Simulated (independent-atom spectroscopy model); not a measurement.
Model calculation of the angle-resolved photoelectron peak ratio of a uniform film on a substrate, with effective attenuation lengths from TPP-2M inelastic mean free paths (nominal band gaps) corrected for elastic scattering by the single-scattering albedo, Dirac-Hartree-Slater cross sections, magic-angle geometry in the dipole approximation. Angles are from the surface normal. Film Co (7.98 g/cm³) on SiC (3.21 g/cm³), photon energy 1253.6 eV, peaks Co 2p3/2 (film) and C 1s (substrate).

Attenuation lengths: 0.694 nm for the film peak in the film, 1.25 nm for the substrate peak in the film and 1.93 nm in the substrate.

Task: The model is R = R∞·[1 − exp(−d/(L_f cos θ))]/exp(−d/(L_s cos θ)), with L_f and L_s the lengths of the film and substrate peaks in the film, and R∞ = 7.257 the ratio of the two bulk signals. How thick is the film?

```tsv
emission angle (°)	film/substrate ratio
0	4.15
10	4.22
20	4.43
30	4.83
40	5.52
45	6.02
50	6.68
55	7.59
```

Result: d = 0.38 nm. At normal emission 1 − exp(−d/L_f) = 0.421 and exp(−d/L_s) = 0.737, which gives R ≈ 4.15.
